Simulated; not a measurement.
Relaxed YN (rock salt):

```xyz
4
Lattice="0.0000 4.8561 4.8561 2.4281 2.4281 4.8561 2.4281 2.4281 0.0000" Properties=species:S:1:pos:R:3 pbc="T T T"
Y      2.4281     7.2842     7.2842
Y      2.4281     4.8561     4.8561
N      0.0000     0.0000     0.0000
N      2.4281     4.8561     7.2842
```

A phonon eigenvector at X = (0.5, 0.5, 0.0) is frozen into this cell: atom i moves by Q times the vector below, so Q is the largest atomic displacement, in Å. The cell is held. (q is in reciprocal vectors of the primitive cell; the cell shown is doubled to hold the pattern.)

```csv
atom,x,y,z
Y1,0.000,0.000,0.088
Y2,0.000,0.000,-0.088
N3,0.000,0.000,1.000
N4,0.000,0.000,-1.000
```

Calculation: PBEsol (plane waves to 420 eV, PAW, scalar-relativistic). k mesh 12×12×12 (Γ-centred), Fermi-Dirac smearing 0.05 eV. E stands for the smeared free energy. The relaxation of YN began in Pnma and ended in this group. YN is run without spin polarisation. YN was relaxed with its symmetry unable to fall. ΔE is measured from the undisplaced structure.

```json
[
 {"Q (Å)": "-0.180", "ΔE (meV/cell)": "withheld"},
 {"Q (Å)": "-0.150", "ΔE (meV/cell)": "241"},
 {"Q (Å)": "-0.120", "ΔE (meV/cell)": "154"},
 {"Q (Å)": "-0.090", "ΔE (meV/cell)": "86"},
 {"Q (Å)": "-0.060", "ΔE (meV/cell)": "38"},
 {"Q (Å)": "-0.030", "ΔE (meV/cell)": "10"},
 {"Q (Å)": "0.000", "ΔE (meV/cell)": "0"},
 {"Q (Å)": "0.030", "ΔE (meV/cell)": "10"},
 {"Q (Å)": "0.060", "ΔE (meV/cell)": "38"},
 {"Q (Å)": "0.090", "ΔE (meV/cell)": "86"},
 {"Q (Å)": "0.120", "ΔE (meV/cell)": "154"},
 {"Q (Å)": "0.150", "ΔE (meV/cell)": "241"},
 {"Q (Å)": "0.180", "ΔE (meV/cell)": "withheld"}
]
```

### Question
Fit an even polynomial form (powers 2, 4) to the given rows and predict ΔE at Q = -0.180.

### Answer
Least squares on the 11 given rows: ΔE = (10600)·Q² + (4910)·Q⁴, in meV/cell with Q in Å; root-mean-square residual 0.3 meV/cell. At -0.180 the fit gives 349 meV/cell; the calculation gives 349 meV/cell, the same to the digits shown. The quadratic term alone would give 343 meV/cell.

(For displaced atoms, the force is minus the slope of the energy, and its curvature is a force constant, which sets phonon frequencies.)
